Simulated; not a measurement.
Li2Pd: pressure against volume

Li2Pd, P6/mmm, a = 4.228 Å, c = 2.677 Å. The structure is a COD entry; whether it is the stable form wasn't checked. The program: r2SCAN, PAW, 500 eV, Γ-centred 12×12×16 mesh on 3 atoms, Gaussian smearing 0.10 eV; no spin polarisation. Shape and atoms are relaxed at each volume; pressure is positive in compression.

| V (Å³/atom) | P (GPa) |
| --- | --- |
| 12.160 | ? |
| 12.575 | 5.91 |
| 12.989 | 3.60 |
| 13.404 | 1.64 |
| 13.818 | -0.03 |
| 14.233 | -1.47 |
| 14.648 | -2.71 |
| 15.200 | -4.08 |

Take V0 = 13.818 Å³/atom, count pressures from its P0 = -0.03 GPa, fit the third-order Birch–Murnaghan form to the other rows, and predict the missing pressure.

With the Eulerian strain f = ½[(V0/V)^(2/3) − 1] and y = (P − P0)/[3f(1 + 2f)^(5/2)], the form is the line y = B0 + 1.5 B0 (B0′ − 4) f. Rows (f, y): 0.03243, 52.2; 0.02105, 51.9; 0.01024, 51.7; -0.00977, 51.6; -0.01907, 51.6; -0.03079, 51.4. Means f = 0.0006817, y = 51.733; Σ(Δf)² = 0.003004, ΣΔfΔy = 0.03241; the slope is their ratio. y = 51.73 + 10.79 f GPa, so B0 = 51.7 GPa and B0′ = 4 + 2 × (10.79)/(3 × 51.73) = 4.14. At V = 12.160, f = 0.04447, y = 52.21 and P = 8.59 GPa. The run gave 8.61 GPa, so the fit is 0.02 GPa too low, a small miss on the scale of the series.

Wall times with 3 atoms in the input, where recorded: r2SCAN fixed-volume relaxation (7 runs), 37 to 47 s each; r2SCAN cell relaxation, 81 s. They ran on one thread of Arm Neoverse V1 or virtual AMD Turin (Zen 5). Each time covers all that its run computed. The hosts were shared, so the times are rough. The program was a development build.
